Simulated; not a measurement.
RbAu:
```
RbAu
1.0
    4.19398     0.00000     0.00000
    0.00000     4.19398     0.00000
    0.00000     0.00000     4.19398
Au Rb
1 1
Direct
  0.00000   0.00000   0.00000
  0.50000   0.50000   0.50000
```

Relaxed with PBE. Special points in fractions of this cell's reciprocal vectors: Γ (0.000, 0.000, 0.000); X (0.000, 0.500, 0.000); M (0.500, 0.500, 0.000); R (0.500, 0.500, 0.500).

### Question
List the band energies nearest the valence-band maximum at these points for plane-wave PAW PBE.

### Answer
In eV from the valence-band maximum; about four levels below and three above (degenerate sets whole), none deeper than 8.9 eV; points with the same levels are listed once.

```
k                               below                     above
-  ----------------------------------  ------------------------
Γ       -2.79 -2.79 -2.36 -2.36 -2.36  4.72 4.72 6.17 6.17 6.17
X             -2.42 -2.42 -2.33 -1.50       0.40 4.75 4.92 4.92
M             -2.51 -2.51 -2.14 -1.20            2.60 2.60 4.57
R  -2.53 -2.53 -2.53 -2.13 -2.13 0.00            1.84 1.84 1.84
```

Space group Pm-3m (CsCl type). The workflow started from an entry of the Crystallography Open Database (COD, 293 K). Whether it is the stable phase at ambient conditions was not checked. The PBE relaxation kept the symmetry of its start; its stability against distortions is not shown here. Scalar-relativistic: spin–orbit coupling is off unless named, which matters more the heavier the elements.

Potentials: the later of the program's two PAW sets.
